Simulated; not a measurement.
An input:

Input:
```yaml
crystal:
  lattice:
    - [0.0, 2.4531117443, 2.4531117443]
    - [2.4531117443, 0.0, 2.4531117443]
    - [2.4531117443, 2.4531117443, 0.0]
  atoms:
    - { symbol: Y, position: [0.0, 0.0, 0.0] }
    - { symbol: N, position: [0.5, 0.5, 0.5] }
kpoints:
  mp_grid: { grid: [10, 10, 10] }
  band_path:
    path:
      - [[0.0, 0.0, 0.0], [0.5, 0.0, 0.5], [0.625, 0.25, 0.625]]  # Γ-X-U
      - [[0.375, 0.375, 0.75], [0.0, 0.0, 0.0], [0.5, 0.5, 0.5], [0.5, 0.25, 0.75], [0.5, 0.0, 0.5]]  # K-Γ-L-W-X
      - [VBM, CBM]
    npoints: 18
basis: { xc_grid: 2 }
hamiltonian:
  xc: pbe
  pseudopotentials: { paw: { folder: ./paw }, kind: paw }
scf:
  n_extra_bands: 8
  convergence: { dr2_threshold: 0.0000000001 }
  occupations: { method: fixed }
checkpoint: { write: static.run }
output:
  forces: true
  stress: true
  eigenvalues: true
  cutoff_correction: 700 eV
  dos:
    e_range: [-15.0, 12.0]
    de: 0.05
    nscf_kmesh: { grid: [15, 15, 15] }
    projected: { site_lists: { cell: [N, Y] } }
```

Problem. How many symmetry operations and irreducible k-points will the run report?

Solution. 48 operations, 47 of 1000 k-points.

Problem. With a cutoff of 420 eV, how many plane waves at Γ?

Solution. 561.

It took very roughly 5 core-seconds on shared server cores.

Space group Fm-3m (rock salt). The PBE relaxation kept the symmetry of its start. The run is not spin-polarised.

Potentials: the earlier of the program's two PAW sets.

The program is a plane-wave DFT code.
